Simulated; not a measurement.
Data:

MoIr (L1₀ or tetragonal B2, P4/mmm), a = 2.7357 Å, b = 2.7357 Å, c = 3.8833 Å, α = 90.00°, β = 90.00°, γ = 90.00°.

This is the PBEsol-relaxed structure.

Question: All from plane-wave PAW PBEsol, unless another level is named. Give the formation energy from the elements (no fitted shifts).

Answer: -0.31 eV/atom.

Question: What about the density of states at the Fermi level?

Answer: 0.48 states/eV per atom (mean over ±0.08 eV).

The start of the workflow was typed in or built on a structure type; neither database checked (COD, Materials Project) lists it. COD files the formula under space group No. 51. Whether it is the stable phase at ambient conditions was not checked. The PBEsol relaxation kept the symmetry of its start; its stability against distortions is not shown here. No spin polarisation was allowed. Axis ratios of metals converge slowly with the k-mesh, so a and c are less sure than the volume. The references are the lowest solids computed at this level, not always the standard phases. Scalar-relativistic: spin–orbit coupling is off unless named, which matters more the heavier the elements.

Potentials: the earlier of the program's two PAW sets. The files were generated under PBE; for other functionals the program regenerates the frozen cores, and for LDA and PBEsol the local potential too.
